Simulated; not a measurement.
Problem. Each is relaxed and computed with DFT-PBEsol with PAW potentials. Which is the only one with a gap?
(A) Si2Mo, Fddd (Si on 16f, Mo on 8a)
(B) SiGe, NiAs type
(C) SiW, CsCl type
(D) CdSiN2, R-3m (Cd on 3a, Si on 3b, N on 6c)

Solution. D, CdSiN2, R-3m (Cd on 3a, Si on 3b, N on 6c). CdSiN2: gap 1.26 eV (indirect); SiGe: metal; Si2Mo: metal; SiW: metal. Constructed cells (a structure type filled with these elements, in neither database checked): SiGe, NiAs type; SiW, CsCl type. Typed or built starts, not in the databases checked: CdSiN2, R-3m (Cd on 3a, Si on 3b, N on 6c); Si2Mo, Fddd (Si on 16f, Mo on 8a). Not the usual ambient phase: Si2Mo, Fddd (Si on 16f, Mo on 8a). All cells were relaxed under the symmetry of their starts (and spin orders); stability against distortions was not tested throughout. Rows with no word on spin ran without spin polarisation. Spin–orbit coupling is left out wherever it is not named.

Potentials: the earlier of the program's two PAW sets. The files were generated under PBE; for other functionals the program regenerates the frozen cores, and for LDA and PBEsol the local potential too.
